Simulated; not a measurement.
How far is this AlFe₃B from the hull?

Computed with DFT PBE, scalar-relativistic, plane waves, PAW. All cells share a 420 eV cutoff and Γ-centred k meshes spaced at most about 0.3 Å⁻¹ (about 0.25 or finer for metals, 2π included). Spin is collinear.

Energies over the elements count from the elements' standard structures at the same level, with no fitted energy shifts.

These are static total energies at zero pressure. Another magnetic order may lie lower.

The competitors are the elements and 15 reference phases of this chemical system (from databases or known types, among them Al13Fe4, Al3Fe, AlFe, AlFe2, AlFe2B2, AlFe3, AlFe3B, AlFe4), relaxed at the same level; some compounds that the Crystallography Open Database lists (Fe2B7) aren't among them, so the margin is a lower bound.

The candidate was reached from: random cell.

```
CELL_PARAMETERS angstrom
3.19473 0.00000 0.00000
0.00000 3.19473 0.00000
0.00000 0.00000 6.43534
ATOMIC_POSITIONS crystal
Al 0.50000 0.50000 0.52505
Fe 0.50000 0.50000 0.90421
Fe 0.50000 0.00000 0.21213
Fe 0.00000 0.50000 0.21213
B 0.00000 0.00000 0.98018
```

Problem. Is it stable, and against what?

Solution. Not stable. Its formation energy is 0.288 eV/atom. The lowest competing mixture at this composition is this:

| phase | space group | source | share of atoms | ΔE_f (eV/atom) |
| --- | --- | --- | --- | --- |
| AlFe | Pm-3m (No. 221) | Materials Project | 0.4000 | -0.316 |
| Fe2B | I4/mcm (No. 140) | COD | 0.6000 | -0.313 |

The mixture lies at -0.314 eV/atom, and the candidate lies at least 0.60 eV/atom above it. The candidate matches no cell in the subsets of the Crystallography Open Database and the Materials Project at hand. The margin is far too high for a likely synthesis. It carries parallel moments up to 2.0 μB, with smaller opposite ones on B.
